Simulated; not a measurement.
**PaBi (CsCl-type structure)**

Level of theory: DFT, PBE+U (U_eff = 3 eV on Pa 5f) with spin–orbit coupling, two-component spinors; plane waves to 420 eV with PAW datasets, Γ-centred 8×8×8 mesh, 0.05 eV Gaussian smearing. The datasets are the program's generated set soft_2.

```
Pa Bi
1.0
     3.90457    0.00000    0.00000
     0.00000    3.90457    0.00000
     0.00000    0.00000    3.90457
Pa Bi
1 1
Direct
  0.00000 0.00000 0.00000
  0.50000 0.50000 0.50000
```

This is a trial structure: such lanthanide and actinide compounds mostly take the rock-salt structure.

Magnetic state: ferromagnetic, site spin moments Pa 0.16 μB, along [111] (Cartesian), which lowers the symmetry.

The pressure at this geometry is -0.3 GPa.

Q: Which orbitals carry the states at the Fermi level, and how many states are there?

A: Within 0.1 eV of it: Pa 6d 64 %, Bi 6p 17 %, Pa 5f 15 % (shares among the projected shells; no valence p shell of Pa is among them). The density of states at the Fermi level is about 3 states/eV per cell, averaged over 0.3 eV.

Density of states (tetrahedra, averaged over 0.5 eV; states/eV per cell of 2 atoms; energy in eV from the Fermi level):

```
E (eV)   DOS
 -5.10   0.1
 -4.60   0.5
 -4.10   1.4
 -3.60   1.8
 -3.10   1.0
 -2.60   1.6
 -2.10   2.2
 -1.60   2.2
 -1.10   1.5
 -0.60   2.0
 -0.10   2.5
  0.40   1.0
  0.90   2.5
  1.40   6.0
  1.90   8.5
  2.40  10.1
  2.90   5.3
```

Of the 1.37 f electrons on Pa, 1.15 have j = 5/2 and 0.22 have j = 7/2, a share of 84 % in j = 5/2. Without spin–orbit coupling the share would be 6/14 = 43 %, in the jj limit 100 %, so the shell stands 72 % of the way to jj coupling.

Site moments are of spin, integrated over Gaussian weights of 0.5 Å, which gives about a tenth less on f atoms than spheres do. Outside insulating oxides and halides a U of this size tends to overlocalise the f electrons and swell the cell by several per cent or more; the magnetism that it makes in a metal isn't a prediction either.

On the Pa 5f shell the spin moment is 0.16 μB and the orbital moment 0.15 μB, opposed to it, 0.01 μB net (projected on atomic orbitals, along the moments' axis).

Cost: of two timed runs behind this (inputs of 2 atoms), the shorter needed 33 s of wall time and the longer 88 s, on 2 threads (processor not recorded). For example: PBE+U single point with spin-orbit coupling, 88 s. The program was a development build.
